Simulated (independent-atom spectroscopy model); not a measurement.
## X-ray reflectivity of Co / Ni / SiO₂

Calculated: specular X-ray reflectivity by Parratt recursion with Névot-Croce roughness and Henke factors; no beam divergence or background; θ is the grazing angle of incidence, not 2θ. Photon energy 8047.8 eV; layers from the top.

```csv
layer,density (g/cm³),thickness (nm),roughness of its top (nm)
Co,8.73,1.64,0.49
Ni,8.78,21,0.55
SiO₂,2.2,substrate,0.4
```

(θ (°), log₁₀ R): (0.090, -0.02), (0.130, -0.03), (0.170, -0.04), (0.210, -0.05), (0.250, -0.06), (0.290, -0.07), (0.330, -0.09), (0.370, -0.13), (0.410, -0.33), (0.450, -1.45), (0.490, -0.88), (0.530, -1.55), (0.570, -2.14), (0.610, -1.49), (0.650, -1.69), (0.690, -2.78), (0.730, -2.45), (0.770, -2.00), (0.810, -2.17), (0.850, -3.03), (0.890, -3.16), (0.930, -2.48), (0.970, -2.48), (1.010, -2.99), (1.050, -4.47), (1.090, -3.02), (1.130, -2.79), (1.170, -3.01), (1.210, -3.93), (1.250, -3.85), (1.290, -3.19), (1.330, -3.15), (1.370, -3.55), (1.410, -5.06), (1.450, -3.82), (1.490, -3.45), (1.530, -3.53), (1.570, -4.10), (1.610, -5.18), (1.650, -3.96), (1.690, -3.73), (1.730, -3.91), (1.770, -4.68), (1.810, -5.00), (1.850, -4.17), (1.890, -4.04), (1.930, -4.31), (1.970, -5.34), (2.010, -5.03), (2.050, -4.41), (2.090, -4.37), (2.130, -4.72), (2.170, -6.22), (2.210, -5.16), (2.250, -4.69), (2.290, -4.71), (2.330, -5.16), (2.370, -8.14), (2.410, -5.33), (2.450, -4.98)

The reflectivity stays below one half from 0.41° on. Away from its ends the grid shows 12 minima deeper than 0.02 in log₁₀ R, and log₁₀ R is -5.0 at 2.45°.
